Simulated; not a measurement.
With r²SCAN in a plane-wave PAW code, NbIr in the L1₀ or tetragonal B2 structure (P4/mmm) relaxes to a = 2.860 Å, c = 3.874 Å. Nb has 12 nearest neighbours from 2.80 Å (cuboctahedral); Ir has 12 nearest neighbours from 2.80 Å (cuboctahedral). Its formation energy from the elements is -0.59 eV/atom, with no fitted shifts.

Electronic character: metallic (no gap).

The first step of the workflow began from a Materials Project structure, measured or hypothetical; the Crystallography Open Database files this formula in space group No. 123, but the cells were not matched. Its standing as an ambient phase is unchecked. Symmetry was held in the r²SCAN relaxation; whether a distortion lowers the energy is not shown. The run is not spin-polarised. Axis ratios of metals converge slowly with the k-mesh, so a and c are less sure than the volume. The references are the lowest solids computed at this level, not always the standard phases. Scalar-relativistic: spin–orbit coupling is off unless named, which matters more the heavier the elements.

Potentials: the later of the program's two PAW sets.
